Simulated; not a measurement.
The relaxed structure here is a generated cell of WC: the first start was made by a random draw of sites in a space group, and the end was not matched to a known phase here, so it may be hypothetical. Known forms of WC include space group No. 187.

The end point of a relaxation of WC. All values below come from PBE (plane waves to 420 eV, PAW, scalar-relativistic).

```
CELL_PARAMETERS angstrom
      2.84585     0.00000     0.00000
      0.00000     3.38079     0.00000
      0.00000     0.00000     6.98529
ATOMIC_POSITIONS crystal
  C  0.00000 0.20570 0.50000
  C  0.00000 0.79430 0.50000
  C  0.50000 0.50000 0.00000
  W  0.50000 0.50000 0.69643
  W  0.50000 0.50000 0.30357
  W  0.00000 0.00000 0.00000
```

Task: Find the space group and the Wyckoff positions (tolerance 0.01 Å).

Result: Space group Pmmm (No. 47); a = 2.846 Å, b = 3.381 Å, c = 6.985 Å, α = 90.00°, β = 90.00°, γ = 90.00°

| atom | site | symmetry | x | y | z |
|---|---|---|---|---|---|
| C | 2n | m2m | 0.0000 | 0.2057 | 0.5000 |
| C | 1f | mmm | 0.5000 | 0.5000 | 0.0000 |
| W | 2t | mm2 | 0.5000 | 0.5000 | 0.3036 |
| W | 1a | mmm | 0.0000 | 0.0000 | 0.0000 |

Task: Give the shortest distances between elements (the closest pairs, up to four, under 3.6 Å).

Result: C–C 1.39 Å; C–W 2.12 Å; W–W 2.74 Å.

| Property | Result |
|---|---|
| Volume per atom | 11.20 Å³ |
| Band gap | no gap (metallic) |
| Density of states at the Fermi level | about 0.48 states/eV/atom (0.05 eV Fermi–Dirac broadening, 16×14×7 k-mesh) |

No spin polarisation in the result.

It was reached from a disturbed copy of a Pmmm (No. 47) cell, against which it lies -0.34 eV/atom.
